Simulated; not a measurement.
What moves the field gradients of Sr₅As₃H?

Cell of run 1: a COD entry, atoms as given.

```cif
data_Sr5As3H
_symmetry_space_group_name_H-M 'P6_3/mcm'
_symmetry_Int_Tables_number 193
_cell_length_a 8.9170
_cell_length_b 8.9170
_cell_length_c 7.3020
_cell_angle_alpha 90.000
_cell_angle_beta 90.000
_cell_angle_gamma 120.000
loop_
_atom_site_label
_atom_site_type_symbol
_atom_site_symmetry_multiplicity
_atom_site_Wyckoff_symbol
_atom_site_fract_x
_atom_site_fract_y
_atom_site_fract_z
Sr1 Sr 4 d 0.3333 0.6667 0.0000
Sr5 Sr 6 g 0.2499 0.0000 0.2500
H H 2 b 0.0000 0.0000 0.0000
As As 6 g 0.6085 0.0000 0.2500
```

One atom of each set is listed.

Relaxed positions (PBE, cell held):

Sr1 (0.3333, 0.6667, 0.0000)
Sr5 (0.2481, 0.0000, 0.2500)
H (0.0000, 0.0000, 0.0000)
As (0.6058, 0.0000, 0.2500)

All runs are DFT with the program (plane waves and PAW, scalar-relativistic unless spin–orbit coupling is named, Γ-centred meshes, Fermi–Dirac smearing where given) in this cell.

Run 1: PBE, atoms as given; 420 eV, 4×4×4 k-points, smearing 0.02 eV.
Run 2: PBE, atoms relaxed; 420 eV, 4×4×4 k-points, smearing 0.02 eV.
Run 3: r2SCAN, at the relaxed atoms; 500 eV, 4×4×4 k-points, smearing 0.02 eV.
Run 4: PBE with spin–orbit coupling, at the relaxed atoms; 420 eV, 4×4×4 k-points, smearing 0.02 eV.

```csv
run,Sr1 V_zz (η),Sr5 V_zz (η),As V_zz (η)
1,0.69 (0.00),-7.61 (0.55),5.18 (0.64)
2,?,?,?
3,0.90 (0.00),-8.16 (0.52),5.00 (0.54)
4,0.69 (0.00),-7.56 (0.52),5.12 (0.53)
```

V_zz in 10²¹ V/m²; 3 of the 4 sets of like atoms are followed.

Q: Estimate the row of run 2.

A: Sr1: 0.69 (0.00); Sr5: -7.55 (0.52); As: 5.13 (0.53). It lies nearest to run 4, from whose tensors on these sites it differs by 0.01 at most (largest principal value of the difference). Taken one at a time, the functional (r2SCAN with its higher cutoff) moves the tensors on these sites by up to 0.61 (largest principal value of the change, on Sr5), the positions of the atoms (as given or relaxed) by 0.32 (As), spin–orbit coupling by 0.01.

Cost: 4 timed runs behind this (inputs of 18 atoms) took 35 s to 5.7 min of wall time each, on one thread of Intel Xeon 6975P-C (Granite Rapids). Launch command: `dft run input.yaml --threads 1 --pin off --max-ram 3072MiB --backend cpu --events-out ev --progress --plain --runs-dir out`. The hosts were shared, so the times are rough. The program was a development build.
